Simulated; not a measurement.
AlN (CsCl type, Pm-3m) under volume change, plane-wave PAW PBEsol, scaled uniformly.

```csv
V (Å³/atom),E − E(relaxed) (meV/atom),P (GPa)
7.936,52.7,23.32
8.198,22.2,14.31
8.459,5.2,6.60
8.721,0.0,0.00
8.983,4.7,-5.64
9.244,18.0,-10.46
9.506,38.5,-14.60
```

What does a third-order Birch–Murnaghan fit give for V₀, B₀ and B′?

V₀ = 8.72 Å³/atom, B₀ = 203 GPa, B′ = 4.2.

The cell is a constructed one: a structure type filled with these elements; neither database checked (COD, Materials Project) lists it. It is not the phase usual at ambient conditions (space group No. 186, 216). The cell was relaxed with PBEsol under the symmetry of its start. At this level the phase is dynamically unstable (imaginary phonons).

Potentials: the earlier of the program's two PAW sets. The files were generated under PBE; for other functionals the program regenerates the frozen cores, and for LDA and PBEsol the local potential too.
